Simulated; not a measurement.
BaS:
Space group Fm-3m (No. 225); a = b = c = 6.332 Å, α = β = γ = 90.00°

```
atom  site  symmetry       x       y       z
----  ----  --------  ------  ------  ------
Ba      4a      m-3m  0.0000  0.0000  0.0000
S       4b      m-3m  0.5000  0.5000  0.5000
```
(The calculation used a cell of 2 atoms; values per cell refer to that cell.)

Relaxed with PBEsol.

Question: Decompose the optical modes at the zone centre into irreducible representations, and say which are infrared and Raman allowed.

Answer: Point group m-3m: Γ_opt = T1u. Infrared: T1u. Raman: none.

Question: Assign frequencies (DFPT, the unnamed program at the PBEsol level (PAW); without the LO–TO term).

Answer: T1u 145 cm⁻¹.

Symmetry was held in the PBEsol relaxation; of distortions, only those at the zone centre were tested. Spin–orbit coupling is left out wherever it is not named.

Potentials: the later of the program's two PAW sets.
